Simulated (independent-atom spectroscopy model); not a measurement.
**Data sheet for Na₂Te from an independent-atom model**

Density 2.947 g/cm³ (from a cell in the Crystallography Open Database); formula mass 174 g/mol; mass fractions Na 26.5 %, Te 73.5 %.

**Electron mean free paths.** Calculated: TPP-2M for λ, Dirac partial waves of free atoms for elastic scattering, and the effective attenuation length L = λ(1 − 0.738 ω), ω being the single-scattering albedo. The TPP-2M gap parameter is set to 0, which shortens the paths if the solid is an insulator. Both formulas are extrapolated above 2 keV.

TPP-2M valence count per formula unit: 8; free-electron plasmon energy 10.6 eV.

```tsv
energy (eV)	inelastic λ (nm)	elastic (nm)	transport (nm)	albedo	attenuation length (nm)
200	0.905	0.979	2.67	0.253	0.736
1000	2.88	2.21	12.7	0.185	2.49
1200	3.32	2.46	15.9	0.173	2.90
2000	5.00	3.33	30.9	0.139	4.49
2040	5.08	3.37	31.8	0.138	4.57
3000	6.97	4.29	54.3	0.114	6.39
3110	7.19	4.39	57.2	0.112	6.59
8000	15.9	8.24	233	0.064	15.1
```

**Photon attenuation.** Computed as the mass-weighted sum of elemental attenuation coefficients from the Elam tables.

| hν (keV) | μ/ρ (cm²/g) | half-value layer (mm) | photo (%) | coherent (%) | incoherent (%) |
| --- | --- | --- | --- | --- | --- |
| 2.66 | 856.6 | 0.00275 | 99.4 | 0.6 | 0.0 |
| 20 | 17.75 | 0.132 | 94.0 | 5.4 | 0.6 |
| 30 | 5.982 | 0.393 | 89.1 | 9.1 | 1.8 |
| 59.54 | 5.343 | 0.440 | 94.2 | 3.5 | 2.2 |
| 72.2 | 3.201 | 0.735 | 92.0 | 4.3 | 3.7 |
| 100 | 1.366 | 1.72 | 85.9 | 5.7 | 8.5 |
| 122.1 | 0.8294 | 2.84 | 79.9 | 6.5 | 13.5 |
| 140.5 | 0.5948 | 3.95 | 74.5 | 7.1 | 18.4 |
| 150 | 0.5127 | 4.59 | 71.7 | 7.3 | 21.0 |
| 302 | 0.1494 | 15.7 | 33.9 | 6.8 | 59.3 |

**Photoelectron survey.** Peak areas are calculated for a homogeneous solid (computed cross sections, dipole angular factors, TPP-2M paths, tabulated binding energies of the elements, no chemical shifts). The TPP-2M gap parameter is set to 0, which shortens the paths if the solid is an insulator. At this photon energy non-dipole terms are ignored and TPP-2M is extrapolated. Listed are full shells bound by more than 14 eV, with kinetic energy above 150 eV and area above 1 % of the strongest (a doublet is listed only if both partners pass the cuts on binding and kinetic energy, and then whole if its stronger partner passes 1 %); Auger lines and the 2s levels of N, O and F are left out, and shallow levels are bands in real solids.

Conditions: photon energy 2984.3 eV, 60° between source and analyser.

```
binding energy (eV)  assignment  relative intensity
               30.5       Na 2p                 1.5
               40.4    Te 4d5/2                13.7
               41.9    Te 4d3/2                 9.7
               63.5       Na 2s                 6.8
              103.3       Te 4p                35.9
              169.4       Te 4s                12.0
              573.0    Te 3d5/2                85.2
              583.4    Te 3d3/2                59.9
              820.8    Te 3p3/2               100.0
              870.8    Te 3p1/2                51.3
             1006.0       Te 3s                40.1
             1070.8       Na 1s                92.7
```

**Core-loss edges.** Calculated core-loss signals from Born partial cross sections, each subshell integrated from its own tabulated edge; fine structure, white lines and giant resonances are missing. Listed are K, p, d and f edges from 35 to 3200 eV; where a pair is split by more than 0.35 of the window only the lower edge is given, and overlap of windows is ignored.

Conditions: 200 keV beam, collection semi-angle 20 mrad, window 200 eV.

```
edge (eV)  assignment  relative intensity  cross section (b)
       40     Te N4,5               100.0             726000
      103     Te N2,3                 3.8              27700
      573     Te M4,5                 2.6              18700
      821     Te M2,3                0.25               1820
     1071        Na K                0.18                648
```
